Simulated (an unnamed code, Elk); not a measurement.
# ZrHg (P4/mmm): two all-electron programs compared

```
CELL_PARAMETERS angstrom
3.14700 0.00000 0.00000
0.00000 3.14700 0.00000
0.00000 0.00000 4.17000
ATOMIC_POSITIONS crystal
Zr 0.50000 0.50000 0.50000
Hg 0.00000 0.00000 0.00000
```

Cell and positions are as listed in the database, not relaxed. Both programs use LDA, scalar-relativistic bands, a 8×8×8 mesh for the density and a 16×16×12 mesh for the levels. Elk 11.2.3 with local patches: APW+lo, RKmax 7.5, extra and conduction local orbitals on the fine mesh. The unnamed code: LAPW with a basis error target of 1 meV/atom.

How do the interband spectra along x compare, as means of ε₂ over windows of 3 eV (independent particles; Gaussian lines of σ = 0.15 eV in the unnamed code, Lorentzian lines of half width 0.11 eV in Elk)?

| window (eV) | Elk | unnamed code | unnamed code/Elk |
| --- | --- | --- | --- |
| 3 to 6 | 10.71 | 10.96 | 1.02 |
| 6 to 9 | 3.71 | 3.60 | 0.97 |
| 9 to 12 | 2.03 | 2.01 | 0.99 |
| 12 to 15 | 0.89 | 0.86 | 0.97 |
| 15 to 18 | 0.88 | 0.87 | 0.99 |
| 18 to 21 | 0.99 | 1.00 | 1.01 |
| 21 to 24 | 0.82 | 0.82 | 1.00 |

Lorentzian tails move some weight between windows, most of all next to a gap or a strong peak.

And the Drude plasma energy along x?

Elk's sum at the mesh points (smearing 0.11 eV) gives 6.28 eV, the unnamed code's at the mesh points (smearing 0.027 eV) 6.29 eV, and a sum over the unnamed code's slopes with each state quadratic over its cell 6.39 eV. Sums at mesh points hang on mesh and smearing, so their spread is mostly sampling and not basis.

Caveats: no spin-orbit coupling on heavy atoms; filled d bands lie too high at this level, so their transitions start too early; these sums move with the mesh, by several per cent and more for small sheets.

Wall time with 2 atoms in the input: LDA band structure in the unnamed code, 6.6 min on one thread of Arm Neoverse V2. The hosts were shared, and the unnamed code was a development build.
